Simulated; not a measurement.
KF:
```xyz
2
Lattice="0.0000 2.7103 2.7103 2.7103 0.0000 2.7103 2.7103 2.7103 0.0000" Properties=species:S:1:pos:R:3 pbc="T T T"
K      0.0000     0.0000     0.0000
F      2.7103     2.7103     2.7103
```

Relaxed with PBE.

Task: Give charges and volumes of the independent atoms from Bader basins, with the unnamed program at the PBE level (PAW).

Result: 

| atom | Bader charge (e) | Bader volume (Å³) |
|---|---|---|
| K1 | +0.86 | 20.5 |
| F2 | -0.86 | 19.3 |

Space group Fm-3m (rock salt). The PBE relaxation kept the symmetry of its start; phonons on a q-mesh show no instability.

Potentials: the later of the program's two PAW sets.
